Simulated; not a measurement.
# SrHgGeSe₄: gradients before and after relaxing the atoms

Start: a measured structure from the Crystallography Open Database (COD), taken as it stands.

Space group Ama2 (No. 40); a = 10.8375, b = 10.7456, c = 6.6377 Å.

| site | Wyckoff | site symmetry | x | y | z |
| --- | --- | --- | --- | --- | --- |
| Sr | 4a | ..2 | 0.0000 | 0.0000 | 0.2532 |
| Ge | 4b | m.. | 0.2500 | 0.2182 | 0.7376 |
| Hg | 4b | m.. | 0.2500 | 0.8329 | 0.6939 |
| Se7 | 8c | 1 | 0.0763 | 0.7305 | 0.4520 |
| Se11 | 4b | m.. | 0.2500 | 0.4089 | 0.5535 |
| Se13 | 4b | m.. | 0.2500 | 0.0644 | 0.4930 |

One atom of each set is listed; the run and its k-mesh use a cell of 14 atoms with edges of 10.84, 6.32, 6.32 Å.

Level of theory: DFT, PBE, plane waves and PAW, scalar-relativistic, 420 eV cutoff, Γ-centred 3×5×5 k-points, Fermi–Dirac smearing 0.02 eV.

The largest force at the start is 0.51 eV/Å. Relaxing the ions at fixed cell moves them by 0.068 Å at most (atom 11, Se) and 0.044 Å rms. End positions:

Sr (0.0000, 0.0000, 0.2561)
Ge (0.2500, 0.2186, 0.7382)
Hg (0.2500, 0.8364, 0.6918)
Se7 (0.0731, 0.7295, 0.4533)
Se11 (0.2500, 0.4144, 0.5586)
Se13 (0.2500, 0.0662, 0.4839)

```json
{"site": "Sr", "moved (Å)": "0.019", "first shell before": "8 Se at 3.17–3.29 Å", "first shell after": "8 Se at 3.15–3.28 Å", "V_zz before (10²¹ V/m²)": "2.98", "η before": "0.96"}
{"site": "Ge", "moved (Å)": "0.006", "first shell before": "4 Se at 2.32–2.39 Å", "first shell after": "4 Se at 2.35–2.42 Å", "V_zz before (10²¹ V/m²)": "-2.70", "η before": "0.80"}
{"site": "Hg", "moved (Å)": "0.039", "first shell before": "4 Se at 2.52–2.82 Å", "first shell after": "4 Se at 2.58–2.83 Å", "V_zz before (10²¹ V/m²)": "-20.4", "η before": "0.50"}
{"site": "Se7", "moved (Å)": "0.037", "first shell before": "1 Ge at 2.36 Å, 1 Hg at 2.71 Å, angle 80°; also 2 Sr at 3.29 Å", "first shell after": "1 Ge at 2.39 Å, 1 Hg at 2.74 Å, angle 79°; also 2 Sr at 3.28 Å", "V_zz before (10²¹ V/m²)": "27.1", "η before": "0.85"}
{"site": "Se11", "moved (Å)": "0.068", "first shell before": "1 Ge at 2.39 Å, 1 Hg at 2.52 Å, angle 102°", "first shell after": "1 Ge at 2.42 Å, 1 Hg at 2.58 Å, angle 101°; also 2 Sr at 3.15 Å", "V_zz before (10²¹ V/m²)": "-29.1", "η before": "0.66"}
{"site": "Se13", "moved (Å)": "0.064", "first shell before": "1 Ge at 2.32 Å; also 1 Hg at 2.82 Å", "first shell after": "1 Ge at 2.35 Å; also 1 Hg at 2.83 Å", "V_zz before (10²¹ V/m²)": "31.7", "η before": "0.42"}
```

Question: What are V_zz and η after the relaxation?

Answer: 

```tsv
site	V_zz after	η after	change of V_zz
Sr	3.24	1.00	+0.26
Ge	2.50	0.99	–
Hg	-17.51	0.44	+2.85
Se7	28.0	0.87	+0.89
Se11	-30.1	0.58	-0.99
Se13	32.6	0.49	+0.88
```

The largest change of V_zz along a kept axis is on Hg, from -20.4 to -17.51. In per cent, |V_zz| changes by +9 on Sr, -14 on Hg, +3 on Se (all sites that start above 0.5, bar those whose gradient vanishes or changes sign or whose main axis turns by over 40°). On Ge the largest principal value lies along another axis in the second run, so the two V_zz can't be compared directly.

Spin–orbit coupling is left out, which by the program's warning shifts gradients at and beside heavy atoms such as Hg by some per cent, and by up to a factor of two.

Timing: of two timed runs behind this (inputs of 14 atoms), the shorter took 4.5 min of wall time and the longer 9.1 min, on one thread of Intel Xeon at 2.5 GHz (Skylake/Cascade Lake). Launch command: `dft run input.yaml --threads 1 --pin off --max-ram 3072MiB --backend cpu --events-out ev --progress --plain --runs-dir out`. The hosts were shared, and the program was a development build.
